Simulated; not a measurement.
LaGaHO2:
```
LaGaHO2
1.0
    4.08234     0.00000     0.00000
    0.00000     4.08234     0.00000
    0.00000     0.00000     3.51030
La Ga O H
1 1 2 1
Direct
  0.50000   0.50000   0.50000
  0.00000   0.00000   0.00000
  0.50000   0.00000   0.00000
  0.00000   0.50000   0.00000
  0.00000   0.00000   0.50000
```

Relaxed with PBEsol. Special points in fractions of this cell's reciprocal vectors: Γ (0.000, 0.000, 0.000); X (0.000, 0.500, 0.000); M (0.500, 0.500, 0.000); Z (0.000, 0.000, 0.500); R (0.000, 0.500, 0.500); A (0.500, 0.500, 0.500).

Problem. List the band energies nearest the Fermi level at these points for the unnamed program at the PBEsol with spin–orbit coupling level (PAW).

Solution. In eV from the Fermi level; about four levels below and three above (degenerate sets whole), none deeper than 8.9 eV; points with the same levels are listed once.

```
k                    below                above
-  -----------------------  -------------------
Γ  -4.54 -4.54 -0.82 -0.82  0.77 0.77 0.94 0.94
X  -3.73 -3.73 -0.74 -0.74  0.84 0.84 1.00 1.00
M  -4.22 -4.22 -3.48 -3.48  0.53 0.53 0.69 0.69
Z  -3.77 -3.77 -2.95 -2.95  0.72 0.72 0.87 0.87
R  -4.91 -4.91 -4.32 -4.32  0.41 0.41 0.84 0.84
A  -4.26 -4.26 -4.15 -4.15  0.89 0.89 1.02 1.02
```

Space group P4/mmm. The start of the workflow was typed in or built on a structure type; neither database checked (COD, Materials Project) lists it. Whether it is the stable phase at ambient conditions was not checked. The PBEsol relaxation kept the symmetry of its start; its stability against distortions is not shown here. With an odd number of electrons in the cell and no spin polarisation, the count alone makes it a metal.

Potentials: the earlier of the program's two PAW sets. The files were generated under PBE; for other functionals the program regenerates the frozen cores, and for LDA and PBEsol the local potential too.
